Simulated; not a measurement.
SiO$_{2}$ (space group P6_322)

```xyz
12
Lattice="5.0119 0.0000 0.0000 -2.5059 4.3404 0.0000 0.0000 0.0000 8.5397" Properties=species:S:1:pos:R:3 pbc="T T T"
Si     2.5059     1.4468     8.0020
Si     0.0000     2.8936     3.7322
Si     2.5059     1.4468     4.8075
Si     0.0000     2.8936     0.5377
O     -1.0310     1.7857     0.0000
O      2.9499     0.0000     4.2698
O      1.4749     2.5547     0.0000
O     -1.4749     2.5547     4.2698
O      2.0620     0.0000     0.0000
O      1.0310     1.7857     4.2698
O      2.5059     1.4468     6.4048
O      0.0000     2.8936     2.1349
```

The slice is a (1 -1 0 0) plane (indices of the conventional cell) through the point (0.411, 0.000, 0.000) (fractional), spanned by u = [110] and v = [001] in vectors of this cell: u (5.01 Å) and v (8.54 Å, at 90° to u). It covers one period; positions are fractions (u, v).

Method: LDA (plane waves to 420 eV, PAW, scalar-relativistic). k mesh 6×6×3. These are valence fields of a PAW run, semicore shells included where kept as valence: close to a nucleus they are smooth pseudo fields. SiO2 was relaxed with its symmetry unable to fall. This structure of SiO2 comes from the Materials Project and wasn't matched to a measured cell, so whether it has been observed is unchecked.

Task: Sketch the electron localisation function (ELF) on this plane as a map.

Result: 
```
|7799994400449999774400339999|
|9999771100115566552200117799|
|5533223344332222111100004466|
|0000448899995511000000001111|
|0022889999998855110000000000|
|1155999977999966110000000000|
|0033889999998844000000000000|
|0011448899995511001111000000|
|1111222244332233556655110000|
|5566662200006699999988330022|
|7788996611229999889999440033|
|7799998822449988xxxx99551144|
|7788886622338899889999551144|
|5566664411116699999977331122|
|1122221100003355554422111111|
|0000000000000011000011222211|
|0000000000000000001133555522|
|1100000000000000003355666633|
|0000000000000000002255554411|
|0000000000000000000022221100|
|5566441100112233111111111133|
|9999772211335566553311226699|
|7799995522558888775511339999|
|xx77996611669999885511449977|
```
Scale: ten equal steps from 0.00 (start of '0') to 0.85 (end of '9'), in the order '0123456789'. Values: electron localisation function (ELF). The map has 14 points along u (two characters each, u = 0 at the left) and 24 along v (v = 0 in the bottom row). Points within 0.3 Å of a nucleus are blanked (x), as the pseudised field means little there.
